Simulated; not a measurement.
LaB (rock salt) was relaxed and computed twice (plane waves, PAW), once with PBEsol and once with r²SCAN.

```tsv
	run 1	run 2
cell	a = 5.6880 Å, b = 5.6880 Å, c = 5.6880 Å, α = 90.00°, β = 90.00°, γ = 90.00°	a = b = c = 5.5748 Å, α = β = γ = 90.00°
ΔH_f (eV/atom)	0.53	0.62
```

Q: Which run used which functional?

A: Run 1 is r²SCAN, run 2 is PBEsol.

Typed or built starts, not in the databases checked: LaB, rock salt. Unstable at this level: LaB, rock salt with r²SCAN; LaB, rock salt with PBEsol. All cells were relaxed under the symmetry of their starts (and spin orders); stability against distortions was not tested throughout. Scalar-relativistic: spin–orbit coupling is off unless named, which matters more the heavier the elements.

Potentials: the earlier of the program's two PAW sets. The files were generated under PBE; for other functionals the program regenerates the frozen cores, and for LDA and PBEsol the local potential too.

The program is a plane-wave DFT code.

Formation energies count from the lowest solids of the elements computed at the same level, not from gases.
